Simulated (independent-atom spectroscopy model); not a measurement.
Model calculation of the specular X-ray reflectivity by Parratt recursion with Névot-Croce roughness and Henke factors; no beam divergence or background; θ is the grazing angle of incidence, not 2θ. Photon energy 8047.8 eV (λ = 1.5406 Å).

Problem. A film of Cu lies on SiO₂ (density 2.2 g/cm³, roughness 0.35 nm). What thickness, density and surface roughness give this curve?

(θ (°), log₁₀ R): (0.080, 0.00), (0.110, -0.01), (0.140, -0.01), (0.170, -0.01), (0.200, -0.01), (0.230, -0.02), (0.260, -0.02), (0.290, -0.02), (0.320, -0.03), (0.350, -0.05), (0.380, -0.12), (0.410, -1.17), (0.440, -0.63), (0.470, -1.75), (0.500, -1.19), (0.530, -1.16), (0.560, -2.04), (0.590, -1.94), (0.620, -1.53), (0.650, -1.81), (0.680, -3.11), (0.710, -2.21), (0.740, -1.93), (0.770, -2.21), (0.800, -3.49), (0.830, -2.67), (0.860, -2.29), (0.890, -2.46), (0.920, -3.38), (0.950, -3.30), (0.980, -2.66), (1.010, -2.68), (1.040, -3.23), (1.070, -4.50), (1.100, -3.11), (1.130, -2.92), (1.160, -3.20), (1.190, -4.50), (1.220, -3.73), (1.250, -3.23)

Solution. The curve was made with thickness 31.1 nm, density 8.16 g/cm³ and roughness 0.66 nm. In a fit the fringe spacing fixes the thickness, the fringe contrast, and the critical angle where the film's is the higher one, the density, and the decay at high angle the roughness. Three successive clear minima on this grid, from 0.92° to 1.19°, give λ/(2Δsin θ) ≈ 33 nm without a refraction correction.
